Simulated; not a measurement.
Ga (diamond, Fd-3m) at seven volumes, plane-wave PAW PBEsol, scaled uniformly. One row is withheld.

```json
[
 {"V (Å³/atom)": "21.722", "P (GPa)": "5.24"},
 {"V (Å³/atom)": "22.438", "P (GPa)": "3.19"},
 {"V (Å³/atom)": "23.154", "P (GPa)": "1.45"},
 {"V (Å³/atom)": "23.870", "P (GPa)": "0.00"},
 {"V (Å³/atom)": "24.586", "P (GPa)": "-1.23"},
 {"V (Å³/atom)": "25.302", "P (GPa)": "?"},
 {"V (Å³/atom)": "26.018", "P (GPa)": "-3.09"}
]
```

**Question.** Fit the shown pressures and predict the withheld one.

**Answer.** P = (3/2)B₀(x^(7/2) − x^(5/2))[1 + (3/4)(B′ − 4)(x − 1)] with x = (V₀/V)^(2/3). Least squares on the six rows gives V₀ = 23.869 Å³/atom, B₀ = 44.2 GPa, B′ = 4.86. At V = 25.302, x = 0.9619 and P = -2.24 GPa. The run itself gave -2.25 GPa.

The start of the workflow was typed in or built on a structure type; neither database checked (COD, Materials Project) lists it. It is not the phase usual at ambient conditions (space group No. 64). Symmetry was held in the PBEsol relaxation. At this level the phase is mechanically unstable. The volume moved by -22 % from the start of the relaxation.

Potentials: the earlier of the program's two PAW sets. The files were generated under PBE; for other functionals the program regenerates the frozen cores, and for LDA and PBEsol the local potential too.
